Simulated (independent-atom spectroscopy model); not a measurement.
**Pr₃RuBr₃: X-ray fluorescence**

Material: Pr₃RuBr₃, density 5.503 g/cm³ (from a DFT-relaxed cell). Calculated with the Sherman equation for a thick sample under monochromatic light: primary fluorescence only, ideal detector. Only a fixed set of main lines is modelled (Kα, Kβ; from Sc Lℓ, Lη, Lα, Lβ1-4,6,15, Lγ1-3; from Gd Mα and Mβ, which are rough), and Siegbahn partners within 80 eV are merged at their weighted mean. Lines under 1 keV or 0.3 % are left out.

Input settings:

```yaml
task: "xrf"
elements: ["Pr", "Ru", "Br"]
counts: [3, 1, 3]
density: 5.503   # g/cm^3
photon_energy: 17.479   # keV
incidence_angle: 45   # deg
take_off_angle: 45   # deg
```

Conditions: 17.479 keV photons, incidence 45°, take-off 45° from the surface.

```
energy (keV)  assignment  relative intensity  depth (μm)
       5.031    Pr Lα1,2                 3.9         3.3
       5.489      Pr Lβ1                 2.8         4.0
       5.497      Pr Lβ4                0.57         4.0
       5.593      Pr Lβ3                0.90         4.1
       5.851   Pr Lβ2,15                0.90         4.5
       6.327      Pr Lγ1                0.38         3.2
      11.908    Br Kα1,2               100.0         8.6
      13.290    Br Kβ1,3                18.2          10
      13.469      Br Kβ2                 1.4          10
```

The depth is the 1/e sampling depth of each line in this geometry.

No peak is listed for Ru: its lines are not excited, lie outside the range or fall under the cut.
